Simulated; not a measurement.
# Frozen-phonon scan for hypothetical Be (diamond)

Relaxed hypothetical Be (diamond):

```
Be
1.0
    0.00000     4.89739     4.89739
    2.44869     2.44869     4.89739
    2.44869     2.44869     0.00000
Be
4
Direct
  0.00000   0.75000   0.75000
  0.50000   0.75000   0.75000
  0.00000   0.50000   0.50000
  0.50000   0.50000   0.50000
```

A phonon eigenvector at X = (0.5, 0.5, 0.0) is frozen into this cell: atom i moves by Q times the vector below, so Q is the largest atomic displacement, in Å. The cell is held. It is one choice among 2 degenerate patterns. (q is in reciprocal vectors of the primitive cell; the cell shown is doubled to hold the pattern.)

| atom | x | y | z |
|---|---|---|---|
| Be1 | 0.000 | 1.000 | 0.000 |
| Be2 | 0.000 | -1.000 | 0.000 |
| Be3 | -1.000 | 0.000 | 0.000 |
| Be4 | 1.000 | 0.000 | 0.000 |

Method: PBE (plane waves to 420 eV, PAW, scalar-relativistic). k mesh 16×16×16 (Γ-centred), Fermi-Dirac smearing 0.05 eV. Energies are smeared free energies. Stress and pressure are positive under compression. With partly filled bands, energies and forces of such displacements shift with the k mesh and the smearing. Be was placed on the diamond prototype; in this space group it isn't among the measured cells at hand, so it is a hypothetical phase, unless it forms under other conditions; the measured ambient cells at hand have space group No. 194. Be was relaxed with its symmetry unable to fall. ΔE is measured from the undisplaced structure.

```json
[
 {"Q (Å)": "-0.100", "ΔE (eV/cell)": "0.194", "P (GPa)": "1.2", "−dE/dQ from forces (eV/Å)": "3.934"},
 {"Q (Å)": "-0.083", "ΔE (eV/cell)": "0.135", "P (GPa)": "0.8", "−dE/dQ from forces (eV/Å)": "3.256"},
 {"Q (Å)": "-0.067", "ΔE (eV/cell)": "0.086", "P (GPa)": "0.5", "−dE/dQ from forces (eV/Å)": "2.591"},
 {"Q (Å)": "-0.050", "ΔE (eV/cell)": "0.048", "P (GPa)": "0.3", "−dE/dQ from forces (eV/Å)": "1.934"},
 {"Q (Å)": "-0.033", "ΔE (eV/cell)": "0.021", "P (GPa)": "0.1", "−dE/dQ from forces (eV/Å)": "1.284"},
 {"Q (Å)": "-0.017", "ΔE (eV/cell)": "0.005", "P (GPa)": "0.0", "−dE/dQ from forces (eV/Å)": "0.641"},
 {"Q (Å)": "0.000", "ΔE (eV/cell)": "0.000", "P (GPa)": "0.0", "−dE/dQ from forces (eV/Å)": "0.000"},
 {"Q (Å)": "0.017", "ΔE (eV/cell)": "0.005", "P (GPa)": "0.0", "−dE/dQ from forces (eV/Å)": "-0.641"},
 {"Q (Å)": "0.033", "ΔE (eV/cell)": "0.021", "P (GPa)": "0.1", "−dE/dQ from forces (eV/Å)": "-1.284"},
 {"Q (Å)": "0.050", "ΔE (eV/cell)": "0.048", "P (GPa)": "0.3", "−dE/dQ from forces (eV/Å)": "-1.934"},
 {"Q (Å)": "0.067", "ΔE (eV/cell)": "0.086", "P (GPa)": "0.5", "−dE/dQ from forces (eV/Å)": "-2.591"},
 {"Q (Å)": "0.083", "ΔE (eV/cell)": "0.135", "P (GPa)": "0.8", "−dE/dQ from forces (eV/Å)": "-3.256"},
 {"Q (Å)": "0.100", "ΔE (eV/cell)": "0.194", "P (GPa)": "1.2", "−dE/dQ from forces (eV/Å)": "-3.934"}
]
```

Key numbers:

The energy at Q = 0.100 Å is 194 meV/cell. Space group of the distorted cell: P4_322 (No. 95), lowered from Fd-3m. Symmetry of the curve: even: the same for both signs. Shape of the curve: a single well with its minimum at or next to zero displacement. This holds for this mode only: another pair of modes at the same X is imaginary (418i cm⁻¹ by DFPT), so the undisplaced structure is a saddle, not a stable phase. Harmonic wavenumber from the curvature (finite differences): 538 cm⁻¹. Wavenumber by perturbation theory (DFPT, on another k mesh): 537 cm⁻¹.

(For displaced atoms, the force is minus the slope of the energy, and its curvature is a force constant, which sets phonon frequencies.)
